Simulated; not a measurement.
Input file for the program:

Input:
```yaml
crystal:
  lattice:
    - [3.0041803875, 0.0, 0.0]
    - [0.0, 3.0041803875, 0.0]
    - [0.0, 0.0, 3.0041803875]
  atoms:
    - { symbol: Al, position: [0.0, 0.0, 0.0] }
    - { symbol: Ru, position: [0.5, 0.5, 0.5] }
kpoints:
  mp_grid: { grid: [14, 14, 14] }
basis: { xc_grid: 2 }
hamiltonian:
  xc: pbe
  pseudopotentials: { kind: paw }
scf:
  occupations: { method: gaussian, width: 0.1 }
relax:
  f_tol: 0.01
  max_steps: 60
  cell: { stress_tol: 0.015 }
output: { eigenvalues: true }
```

Output (shortened):

```
Pseudopotential: Al, paw, valence charge 3
Pseudopotential: Ru, paw, valence charge 16
Functional definition: PBE
Crystal: 2 atoms, lattice volume = 27.113 Å³
Basis set: ecut = 420 eV, 515 PW (Γ), exchange–correlation on 48×48×48 points (8 copies of the dense FFT grid, shifted against one another)
Bands: 14, of which v1, the nominal top of the filled ones, is band 10 counted from 1 (9 counted from 0)
Symmetry: 48 space group operations
Space group: Pm-3m (ITA 221), of the structure as read, at distance tolerance 3.0e-5 Å
k-points: 120 of 2744
SCF iter   1: F=—  HF=-6417.467566 eV  |F-HF|=—  |Δ(HF+E_count)|=         —  Δρ=3.59e-3  dr2=3.38e-3  ethr=1.77e-3  ⟨swp⟩=5.0  Hψ=8851  notcnv=0
preconditioner: auto → none
SCF iter   2: F=—  HF=-6417.467066 eV  |F-HF|=—  |Δ(HF+E_count)|=   5.00e-4  Δρ=2.13e-3  dr2=1.41e-3  ethr=1.78e-5  ⟨swp⟩=2.1  Hψ=2880  notcnv=0
SCF iter   3: F=—  HF=-6417.466809 eV  |F-HF|=—  |Δ(HF+E_count)|=   2.57e-4  Δρ=2.83e-4  dr2=1.63e-5  ethr=7.42e-6  ⟨swp⟩=2.0  Hψ=2105  notcnv=0
SCF iter   4: F=—  HF=-6417.466786 eV  |F-HF|=—  |Δ(HF+E_count)|=   2.32e-5  Δρ=8.69e-5  dr2=9.36e-7  ethr=8.60e-8  ⟨swp⟩=2.0  Hψ=2145  notcnv=0
iter 5 did not close the SCF: its close was put off for the readings that it lacked (scf_convergence_deferred on its scf_iter line)
SCF iter   5: F=-6417.466786 eV  HF=-6417.466786 eV  |F-HF|=1.62e-9  |Δ(HF+E_count)|=   2.90e-8  Δρ=1.10e-5  dr2=7.45e-9  ethr=4.92e-9  ⟨swp⟩=2.3  Hψ=2712  notcnv=0
SCF iter   6: F=-6417.466786 eV  HF=-6417.466786 eV  |F-HF|=4.00e-11  |Δ(HF+E_count)|=  2.18e-10  Δρ=2.21e-6  dr2=2.41e-10  ethr=3.92e-11  ⟨swp⟩=2.7  Hψ=5378  notcnv=0
SCF 1 converged in 6 iterations: F = -6417.466786 eV  dr2 = 2.41e-10
relax step   1: F+E_penalty+E_count = -6417.46678614 eV  Δ(F+E_penalty+E_count) = +0.000e0 eV  max|allowed force component| = 0.0 eV/Å  Δτ_max = 0.0000 Å  P = -0.031 GPa  Ω = 27.113 Å³  (6 SCF iters, dr2 threshold 1.00e-7 eV, accepted)
Crystal: 2 atoms, lattice volume = 27.108 Å³
iter 1 solved again at ethr=1.17e-9 eV; its pass at ethr=3.10e-3 eV (dr2=2.22e-7 eV) is discarded
SCF iter   1: F=—  HF=-6417.466809 eV  |F-HF|=—  |Δ(HF+E_count)|=         —  Δρ=2.38e-5  dr2=2.21e-7  ethr=1.17e-9  ⟨swp⟩=2.1  Hψ=9173  notcnv=0
preconditioner: auto → none
SCF iter   2: F=—  HF=-6417.466789 eV  |F-HF|=—  |Δ(HF+E_count)|=   2.06e-5  Δρ=7.77e-6  dr2=1.77e-8  ethr=1.16e-9  ⟨swp⟩=2.2  Hψ=2258  notcnv=0
iter 3 did not close the SCF: its close was put off for the readings that it lacked (scf_convergence_deferred on its scf_iter line)
SCF iter   3: F=-6417.466789 eV  HF=-6417.466789 eV  |F-HF|=7.33e-10  |Δ(HF+E_count)|=   4.72e-9  Δρ=1.81e-6  dr2=9.88e-10  ethr=9.31e-11  ⟨swp⟩=1.4  Hψ=1822  notcnv=0
iter 4 did not close the SCF: its close was put off for the readings that it lacked (scf_convergence_deferred on its scf_iter line)
SCF iter   4: F=-6417.466789 eV  HF=-6417.466789 eV  |F-HF|=9.09e-13  |Δ(HF+E_count)|=  1.91e-10  Δρ=1.87e-7  dr2=2.66e-12  ethr=5.20e-12  ⟨swp⟩=2.2  Hψ=2114  notcnv=0
iter 5 did not close the SCF: its close was put off for the readings that it lacked (scf_convergence_deferred on its scf_iter line)
SCF iter   5: F=-6417.466789 eV  HF=-6417.466789 eV  |F-HF|=9.09e-13  |Δ(HF+E_count)|=  2.73e-12  Δρ=4.22e-8  dr2=2.12e-13  ethr=1.00e-12  ⟨swp⟩=1.0  Hψ=1680  notcnv=0
iter 6 did not close the SCF: its close was put off for the readings that it lacked (scf_convergence_deferred on its scf_iter line)
SCF iter   6: F=-6417.466789 eV  HF=-6417.466789 eV  |F-HF|=9.09e-13  |Δ(HF+E_count)|=  9.09e-13  Δρ=2.64e-9  dr2=9.48e-16  ethr=1.00e-12  ⟨swp⟩=1.0  Hψ=1680  notcnv=0
SCF iter   7: F=-6417.466789 eV  HF=-6417.466789 eV  |F-HF|=9.09e-13  |Δ(HF+E_count)|=  1.82e-12  Δρ=3.80e-9  dr2=6.49e-16  ethr=1.00e-12  ⟨swp⟩=2.0  Hψ=3956  notcnv=0
SCF 2 converged in 7 iterations: F = -6417.466789 eV  dr2 = 6.49e-16
relax step   2: F+E_penalty+E_count = -6417.46678865 eV  Δ(F+E_penalty+E_count) = -2.510e-6 eV  max|allowed force component| = 0.0 eV/Å  Δτ_max = 0.0000 Å  P = +0.008 GPa  Ω = 27.108 Å³  energy of the carried Pulay correction = +2.150e-6 eV  (7 SCF iters, dr2 …
Crystal: 2 atoms, lattice volume = 27.108 Å³
iter 1 solved again at ethr=8.79e-9 eV; its pass at ethr=3.10e-3 eV (dr2=1.67e-6 eV) is discarded
SCF iter   1: F=—  HF=-6417.466807 eV  |F-HF|=—  |Δ(HF+E_count)|=         —  Δρ=1.33e-6  dr2=3.99e-10  ethr=8.79e-9  ⟨swp⟩=3.0  Hψ=13349  notcnv=0
preconditioner: auto → none
SCF iter   2: F=—  HF=-6417.466786 eV  |F-HF|=—  |Δ(HF+E_count)|=   2.05e-5  Δρ=6.99e-7  dr2=1.46e-10  ethr=2.10e-12  ⟨swp⟩=2.7  Hψ=3194  notcnv=0
SCF iter   3: F=—  HF=-6417.466786 eV  |F-HF|=—  |Δ(HF+E_count)|=  6.37e-12  Δρ=4.35e-7  dr2=5.09e-11  ethr=1.00e-12  ⟨swp⟩=1.0  Hψ=1680  notcnv=0
SCF iter   4: F=—  HF=-6417.466786 eV  |F-HF|=—  |Δ(HF+E_count)|=  3.64e-12  Δρ=9.47e-8  dr2=2.28e-12  ethr=1.00e-12  ⟨swp⟩=1.0  Hψ=1680  notcnv=0
iter 5 did not close the SCF: its close was put off for the readings that it lacked (scf_convergence_deferred on its scf_iter line)
SCF iter   5: F=-6417.466786 eV  HF=-6417.466786 eV  |F-HF|=1.82e-12  |Δ(HF+E_count)|=    0.00e0  Δρ=4.42e-9  dr2=3.52e-15  ethr=1.00e-12  ⟨swp⟩=1.0  Hψ=1680  notcnv=0
iter 6 did not close the SCF: its close was put off for the readings that it lacked (scf_convergence_deferred on its scf_iter line)
SCF iter   6: F=-6417.466786 eV  HF=-6417.466786 eV  |F-HF|=9.09e-13  |Δ(HF+E_count)|=    0.00e0  Δρ=2.34e-9  dr2=1.92e-15  ethr=1.00e-12  ⟨swp⟩=1.0  Hψ=1680  notcnv=0
iter 7 did not close the SCF: its close was put off for the readings that it lacked (scf_convergence_deferred on its scf_iter line)
SCF iter   7: F=-6417.466786 eV  HF=-6417.466786 eV  |F-HF|=1.82e-12  |Δ(HF+E_count)|=  1.82e-12  Δρ=1.42e-9  dr2=6.77e-16  ethr=1.00e-12  ⟨swp⟩=1.0  Hψ=1680  notcnv=0
iter 8 did not close the SCF: its close was put off for the readings that it lacked (scf_convergence_deferred on its scf_iter line)
SCF iter   8: F=-6417.466786 eV  HF=-6417.466786 eV  |F-HF|=0.00e0  |Δ(HF+E_count)|=  1.82e-12  Δρ=5.92e-10  dr2=1.14e-16  ethr=1.00e-12  ⟨swp⟩=1.0  Hψ=1680  notcnv=0
SCF iter   9: F=-6417.466786 eV  HF=-6417.466786 eV  |F-HF|=1.82e-12  |Δ(HF+E_count)|=  1.82e-12  Δρ=2.25e-10  dr2=1.41e-17  ethr=1.00e-12  ⟨swp⟩=2.1  Hψ=4062  notcnv=0
SCF 3 converged in 9 iterations: F = -6417.466786 eV  dr2 = 1.41e-17
relax step   3: F+E_penalty+E_count = -6417.46678607 eV  Δ(F+E_penalty+E_count) = +2.574e-6 eV  max|allowed force component| = 0.0 eV/Å  Δτ_max = 0.0000 Å  P = +0.008 GPa  Ω = 27.108 Å³  stress off target by 8.37e-3 GPa  SCF on the basis re-selected at this …
basis re-selected at this cell: Δ(F+E_penalty+E_count) = +2.574e-6 eV, ΔP = +0.000 GPa vs the last step
the relaxation is at rest under the 48 symmetry operations that the run kept from its start: a minimum is not shown …
SCF converged after 9 iterations
Stability not checked: this state was not tested for a lower state beside it, because too few of the mixer's solves of this state at the end of the SCF gave a …
Free energy (F): -6417.466786 eV
Harris-Foulkes:  -6417.466786 eV  (|F-HF|=1.82e-12)
Internal energy: -6417.456951 eV  (E = F + TS)
E sigma→0 (E₀):  -6417.461869 eV
Entropy (-TS):   -0.009835 eV (-4.917 meV/atom)
Fermi energy:    15.873825 eV
--- Per-component energies (eV) ---
  E_band       = -123.897739
  E_kinetic    = 542.644009
  E_local      = -1809.937216  (includes V_loc(G=0)·N_el)
  E_nonlocal   = 354.556685
  E_hartree    = 643.037352
  E_xc         = -231.989892
  E_vxc        = -270.412763  (∫ρ·V_xc dr)
  E_paw        = -3929.171076  (= ΣΔE_a)
  E_vpaw       = -226.822989  (= ΣTr[D̂ρ^β])
  E_aug_tail   = -0.000169  (compensation charges beyond the density's cutoff)
  E_ewald      = -1986.596645
  E_smearing   = -0.009835  (= −TS)
  E_closure    = 0.000000  (closes the sum)
  Σ components = -6417.466786   (vs F -6417.466786, Δ=0.00e0)
  [band-id]    e_kinetic+e_local+e_nonlocal+2·e_hartree+e_vxc+e_vpaw+e_augmentation_tail = -123.897739   (vs E_band -123.897739, Δ=-1.56e-7)
--- Forces (eV/Å), atoms counted from 1 ---
  atom   1  Al     0.00000000     0.00000000     0.00000000
  atom   2  Ru     0.00000000     0.00000000     0.00000000
  max |Σ_I F_I| component: 0.0 eV/Å
--- Stress (GPa, compression-positive) ---
        0.008369       0.000000       0.000000
        0.000000       0.008369       0.000000
        0.000000       0.000000       0.008369
  P = ⅓ Tr σ = 0.0084 GPa (0.084 kbar)
--- Band table (eV; the first three rows and the last of 120) ---
  k-point 0: bands = ["-55.9135", "-25.8659", "-25.8659", "-25.8659", "6.2871", "12.3774", "12.3774", "16.0510", "16.0510", "16.0510", "21.8970", "21.8970", "21.8970", "26.7333"]
  k-point 1: bands = ["-55.9128", "-25.8758", "-25.8650", "-25.8650", "6.3839", "12.4105", "12.4114", "15.9300", "15.9300", "16.0629", "21.4143", "22.0921", "22.0921", "26.5186"]
  k-point 2: bands = ["-55.9107", "-25.9038", "-25.8627", "-25.8627", "6.6699", "12.4819", "12.5089", "15.6214", "15.6214", "16.0963", "20.3928", "22.6227", "22.6227", "25.9565"]
  k-point 119: bands = ["-55.8701", "-26.0189", "-26.0189", "-26.0189", "11.3164", "11.3164", "11.3164", "17.4739", "17.4739", "18.3814", "19.9768", "19.9768", "19.9768", "24.2950"]
--- Relaxed structure (2 steps of the walk, 2 accepted, 1 SCFs on fresh bases) ---
  F+E_penalty+E_count = -6417.46678607 eV   max|allowed force component| = 0.0 eV/Å   (the final SCF, on the basis selected at the relaxed cell)
  cell:  # Å, volume = 27.1079 Å³
    - [3.0039891701533303, 0.0, 0.0]
    - [0.0, 3.0039891701533303, 0.0]
    - [0.0, 0.0, 3.0039891701533303]
  atoms:
    - { symbol: Al, position: [0.0, 0.0, 0.0] }
    - { symbol: Ru, position: [0.5, 0.5, 0.5] }
```

Cost: roughly 5 core-seconds on shared cores.

The PBE relaxation kept the symmetry of its start. No spin polarisation was allowed. Spin–orbit coupling is left out wherever it is not named.

Potentials: the later of the program's two PAW sets.

The program is a plane-wave DFT code.
